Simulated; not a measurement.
**B2P3 and its competing phases**

All numbers below come from an electronic-structure code, DFT PBE, scalar-relativistic, plane waves, PAW. Settings: cutoff 420 eV, Γ-centred meshes spaced at most about 0.3 Å⁻¹, and about 0.25 Å⁻¹ or finer for metals (2π included), Gaussian smearing. No spin polarisation.

Formation energies are uncorrected and refer to the elements' standard structures at the same level. The references include black phosphorus.

These are static total energies at zero pressure. In B2P3 R32 an odd number of electrons in the primitive cell allows no gap without spin; a larger cell or a magnetic state could open one. The reference form of P is held partly by dispersion forces, which this level lacks.

The competitors are the elements and 2 reference phases of this chemical system (from databases or known types: B6P, BP), relaxed at the same level; other known phases may be missing.

The candidate was reached from: Ni3Se2 type (R32).

Space group R32:H (No. 155). a = 6.137 Å, b = 6.137 Å, c = 6.998 Å, α = 90.00°, β = 90.00°, γ = 120.00°
```
atom  site  symmetry       x       y       z
   B    6c        3. 0.0000  0.0000  0.3701
   P    9d        .2  0.6667  0.7131  0.3333
```

Task: Is it stable, and against what?

Result: Not stable. Its formation energy is 0.232 eV/atom. The lowest competing mixture at this composition is this:

```json
{"phase": "P", "space group": "-", "source": "element", "share of atoms": "0.2000", "ΔE_f (eV/atom)": "-0.0005"}
{"phase": "BP", "space group": "F-43m (No. 216)", "source": "Materials Project", "share of atoms": "0.8000", "ΔE_f (eV/atom)": "-0.429"}
```

The lowest database cell of P (-0.0005) lies slightly below the reference, hence the non-zero entry.

The mixture lies at -0.343 eV/atom, and the candidate lies 0.58 eV/atom above it. The candidate matches no cell in the subsets of the Crystallography Open Database and the Materials Project at hand. A phase this far over the hull is unlikely to be made. It holds B–B pairs (shortest 1.82 Å) and P–P chains (shortest 2.38 Å).
